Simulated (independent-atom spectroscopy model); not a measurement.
# Simulated characterisation of ZrO₂

Density 5.68 g/cm³ (nominal value); formula mass 123 g/mol; mass fractions Zr 74.0 %, O 26.0 %.

**Electron backscattering and penetration.** Monte Carlo simulation with 6000 electron tracks, free-atom Dirac elastic cross sections and the Joy-Luo stopping power; no straggling, secondaries or channelling.

Beam tilt 0° from the normal.

```
beam (keV)  backscatter coefficient  mean exit energy / beam energy  depth holding 99 % of tracks (nm)  median deposition depth (nm)  radius holding 90 % of exits (nm)
         3                     0.28                            0.69                                 79                            25                                 38
        15                     0.29                            0.68                                970                           310                                560
        30                     0.30                            0.68                               3100                           970                               1800
```

**Electron backscattering and penetration.** Simulated by single-scattering Monte Carlo in a thick homogeneous target (6000 tracks per energy, so values carry statistical noise): Dirac partial-wave elastic cross sections of free atoms and continuous slowing down by the Joy-Luo formula, without straggling or secondary electrons. Tracks are followed down to 3 % of the beam energy or 100 eV, whichever is larger.

Beam tilt 0° from the normal.

| beam (keV) | backscatter coefficient | mean exit energy / beam energy | depth holding 99 % of tracks (nm) | median deposition depth (nm) | radius holding 90 % of exits (nm) |
| --- | --- | --- | --- | --- | --- |
| 2 | 0.27 | 0.70 | 44 | 14 | 19 |
| 7 | 0.29 | 0.68 | 290 | 91 | 160 |
| 20 | 0.29 | 0.69 | 1600 | 500 | 930 |

**Electron backscattering and penetration.** Monte Carlo simulation with 6000 electron tracks, free-atom Dirac elastic cross sections and the Joy-Luo stopping power; no straggling, secondaries or channelling.

Beam tilt 0° from the normal.

| beam (keV) | backscatter coefficient | mean exit energy / beam energy | depth holding 99 % of tracks (nm) | median deposition depth (nm) | radius holding 90 % of exits (nm) |
| --- | --- | --- | --- | --- | --- |
| 5 | 0.28 | 0.68 | 170 | 54 | 89 |
| 25 | 0.30 | 0.69 | 2300 | 740 | 1300 |
| 50 | 0.30 | 0.68 | 7300 | 2300 | 4300 |

**Electron backscattering and penetration.** Monte Carlo simulation with 6000 electron tracks, free-atom Dirac elastic cross sections and the Joy-Luo stopping power; no straggling, secondaries or channelling.

Beam tilt 30° from the normal.

| beam (keV) | backscatter coefficient | mean exit energy / beam energy | depth holding 99 % of tracks (nm) | median deposition depth (nm) | radius holding 90 % of exits (nm) |
| --- | --- | --- | --- | --- | --- |
| 15 | 0.34 | 0.71 | 950 | 290 | 560 |
| 20 | 0.34 | 0.71 | 1500 | 470 | 930 |
| 50 | 0.34 | 0.70 | 7200 | 2200 | 4400 |

**Microprobe k-ratios.** k-ratios are calculated against notional pure-element standards by Monte Carlo with 8000 tracks; absorption is included, secondary fluorescence is not, and H to Be give no line. Absorption of lines under 1 keV comes from tables that are poor there, so their k-ratios are uncertain by tens of per cent; lines near an edge of the matrix are ill-defined too.

Beam 10 keV at normal incidence, take-off angle 52.5°.

```
 line  mass share (%)  k-ratio  k / mass fraction  escaping fraction  mean depth (nm)
Zr Lα            74.0    0.665               0.90               0.93              150
 O Kα            26.0    0.135               0.52               0.35              170
```

Run times: 5 timed runs behind this needed 0.53 to 3 s of wall time each (median 1.7 s), on one thread of Intel Xeon at 2.6 GHz (Ice Lake). The hosts were shared with other jobs, which can slow a run.
